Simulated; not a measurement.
A starting guess for GeW:

```
CELL_PARAMETERS angstrom
      5.61147     0.00000     0.00000
     -2.80573     4.85967     0.00000
      0.00000     0.00000     4.52797
ATOMIC_POSITIONS crystal
  W  0.50000 0.00000 0.00000
  W  0.50000 0.50000 0.00000
  W  0.00000 0.50000 0.00000
  Ge 0.00000 0.00000 0.00000
  Ge 0.33333 0.66667 0.50000
  Ge 0.66667 0.33333 0.50000
```

Q: What pressure does PBE in a plane-wave PAW code find here?

A: -14.5 GPa.

Q: Cell and atoms are relaxed under the start's symmetry. What changes?

A: The volume shrinks by 10.3 % and the energy changes by -106 meV/atom; space group P6/mmm. Structure at the end of this first relaxation, on a coarse k-mesh:
```
CELL_PARAMETERS angstrom
      5.43821     0.00000     0.00000
     -2.71910     4.70962     0.00000
      0.00000     0.00000     4.32568
ATOMIC_POSITIONS crystal
  W  0.50000 0.00000 0.00000
  W  0.50000 0.50000 0.00000
  W  0.00000 0.50000 0.00000
  Ge 0.00000 0.00000 0.00000
  Ge 0.33333 0.66667 0.50000
  Ge 0.66667 0.33333 0.50000
```

A made-up cell: these elements were put on the sites of a structure type; neither database checked (COD, Materials Project) lists it. Whether it is the stable phase at ambient conditions was not checked. The cell was relaxed with PBE under the symmetry of its start; its stability against distortions is not shown here. The run is not spin-polarised. Spin–orbit coupling is left out wherever it is not named.

Potentials: the later of the program's two PAW sets.
